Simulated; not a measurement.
## RbH$_{2}$CCl$_{4}$, a known structure type with other elements, at an estimated volume

```
CELL_PARAMETERS angstrom
7.23626 0.00000 5.34629
0.00000 7.27966 0.00000
-1.85654 0.00000 5.34629
ATOMIC_POSITIONS crystal
C 0.24580 0.75000 0.28830
C 0.75420 0.25000 0.71170
Rb 0.26190 0.25000 0.79040
Rb 0.73810 0.75000 0.20960
H 0.41310 0.75000 0.79176
H 0.58690 0.25000 0.20824
Cl 0.39980 0.75000 0.99870
Cl 0.60020 0.25000 0.00130
Cl 0.33550 0.75000 0.52040
Cl 0.66450 0.25000 0.47960
H 0.00000 0.50000 0.50000
H 0.00000 0.00000 0.50000
Cl 0.13030 0.55000 0.28780
Cl 0.86970 0.05000 0.71220
Cl 0.86970 0.45000 0.71220
Cl 0.13030 0.95000 0.28780
```

Level: r2SCAN, no spin polarisation; 500 eV; 4×4×6 Γ-centred mesh; cold occupations (width 0.2394 eV); the program, fixed geometry.

Question: Is it stable against the elements?

Answer: 0.71 eV an atom against the elements' usual phases (free molecules for gases, crystals otherwise, with no correction for O₂ or N₂), so at this geometry it isn't bound against them. Relaxing would lower it.

Question: What happens at the Fermi level?

Answer: It is a metal, with about 6.2 states/eV a cell as the mean within 0.25 eV of the Fermi level.

Question: Which atom feels the largest force, and which way?

Answer: The largest is on H5 (and as large on other atoms): 9.79 eV/Å, components (6.10, 0.00, -7.65). It makes 166° with the line to a nearest neighbour, Cl7 at 1.14 Å, pointing away from it.

Question: What does the stress say?

Answer: The pressure is 15.4 GPa (compression positive), so with the atoms held at these fractions the cell would first expand; the forces are large, so a full relaxation may end otherwise. The principal stresses 7.3, 9.1, 29.7 GPa differ, so its shape would change too.

Origin: a known structure type with other elements, at an estimated volume, so it need not be a known compound. Caveats: many states at the Fermi level without spin polarisation, so a magnetic state may lie lower; atoms or cell far from equilibrium; wide smearing.

The run behind this (16 atoms in its input) took 5.1 min on one thread (processor not recorded). The program was a development build.
